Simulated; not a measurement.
Ti₂N:
```
CELL_PARAMETERS angstrom
      4.93481     0.00000     0.00000
      0.00000     4.93481     0.00000
      0.00000     0.00000     3.02289
ATOMIC_POSITIONS crystal
  Ti 0.29701 0.29701 0.00000
  Ti 0.20299 0.79701 0.50000
  Ti 0.70299 0.70299 0.00000
  Ti 0.79701 0.20299 0.50000
  N  0.00000 0.00000 0.00000
  N  0.50000 0.50000 0.50000
```

Relaxed with r²SCAN.

Question: Map the valence electron density (e/Å³), cut off at 4 on the plane through (0.297, 0.297, 0.000) spanned by u = [0, 0, 1] and v = [1, 1, 0] in lattice vectors, from DFT-r²SCAN with PAW potentials.

Answer: x is the fraction of u, y of v (the angle between them is 90°; rows are the nearest grid lines); atoms in the plane: Ti at (0.00, 0.00), Ti at (0.00, 0.41), N at (0.00, 0.70), N at (0.50, 0.20).
```
y \ x   0.000  0.0625  0.188  0.250  0.375  0.438  0.562  0.625  0.750  0.812  0.938   1.00
------  -----  ------  -----  -----  -----  -----  -----  -----  -----  -----  -----  -----
1.00     4.00    4.00   4.00   1.42  0.247  0.206  0.206  0.247   1.42   4.00   4.00   4.00
0.914    3.58    3.09  0.912  0.410  0.193  0.179  0.179  0.193  0.410  0.912   3.09   3.58
0.857   0.559   0.519  0.327  0.254  0.190  0.181  0.181  0.190  0.254  0.327  0.519  0.559
0.771    2.46    2.22   1.02  0.619  0.267  0.208  0.208  0.267  0.619   1.02   2.22   2.46
0.686    3.54    3.56   1.80  0.953  0.320  0.226  0.226  0.320  0.953   1.80   3.56   3.54
0.629    2.19    1.97  0.932  0.576  0.260  0.206  0.206  0.260  0.576  0.932   1.97   2.19
0.543   0.588   0.540  0.327  0.250  0.189  0.181  0.181  0.189  0.250  0.327  0.540  0.588
0.457    4.00    4.00   2.45  0.841  0.211  0.181  0.181  0.211  0.841   2.45   4.00   4.00
0.371    4.00    4.00   3.27   1.13  0.303  0.285  0.285  0.303   1.13   3.27   4.00   4.00
0.314    2.88    2.48  0.843  0.566  0.698  0.831  0.831  0.698  0.566  0.843   2.48   2.88
0.229   0.211   0.236  0.519  0.925   2.85   3.50   3.50   2.85  0.925  0.519  0.236  0.211
0.143   0.349   0.350  0.478  0.725   1.89   2.55   2.55   1.89  0.725  0.478  0.350  0.349
0.0857   3.57    3.09  0.994  0.581  0.623  0.726  0.726  0.623  0.581  0.994   3.09   3.57
0.000    4.00    4.00   4.00   1.42  0.247  0.206  0.206  0.247   1.42   4.00   4.00   4.00
```

The density is the valence pseudo-density with augmentation charge, so density and ELF within about 1 Å of a nucleus are not all-electron values.

Space group P4_2/mnm (anti-rutile). The workflow started from an entry of the Crystallography Open Database (COD), which files this formula under 2 space groups. Whether it is the stable phase at ambient conditions was not checked. The cell was relaxed with r²SCAN under the symmetry of its start; whether a distortion lowers the energy is not shown. The run is not spin-polarised.

Potentials: the later of the program's two PAW sets.
